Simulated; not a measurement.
Data:

MgIn₂O₄:
```cif
data_In4Mg2O8
_chemical_formula_sum 'In4 Mg2 O8'
_space_group_name_H-M_alt 'I-4'
_space_group_IT_number 82
_space_group_name_Hall 'I -4'
_cell_length_a 4.77089
_cell_length_b 4.77089
_cell_length_c 9.89630
_cell_angle_alpha 90.000
_cell_angle_beta 90.000
_cell_angle_gamma 90.000
loop_
_atom_site_label
_atom_site_type_symbol
_atom_site_symmetry_multiplicity
_atom_site_Wyckoff_symbol
_atom_site_fract_x
_atom_site_fract_y
_atom_site_fract_z
_atom_site_occupancy
In1 In 2 b 0.00000 0.00000 0.50000 1
In2 In 2 d 0.50000 0.00000 0.25000 1
Mg1 Mg 2 a 0.00000 0.00000 0.00000 1
O1 O 8 g 0.28166 0.23465 0.38908 1
```
(The calculation used a cell of 7 atoms; values per cell refer to that cell.)

This is the PBEsol-relaxed structure.

All from the unnamed program at the PBEsol level (PAW), unless another level is named. Estimate the smallest direct gap on the standard path.

1.46 eV.

Predict the band gap.

1.40 eV (indirect).

Give the valence-band maximum.

at X.

And the conduction-band minimum?

at Γ.

A made-up cell: these elements were put on the sites of a structure type; neither database checked (COD, Materials Project) lists it. Its standing as an ambient phase is unchecked. Symmetry was held in the PBEsol relaxation. At this level the phase is mechanically unstable. Scalar-relativistic: spin–orbit coupling is off unless named, which matters more the heavier the elements.

Potentials: the earlier of the program's two PAW sets. The files were generated under PBE; for other functionals the program regenerates the frozen cores, and for LDA and PBEsol the local potential too.
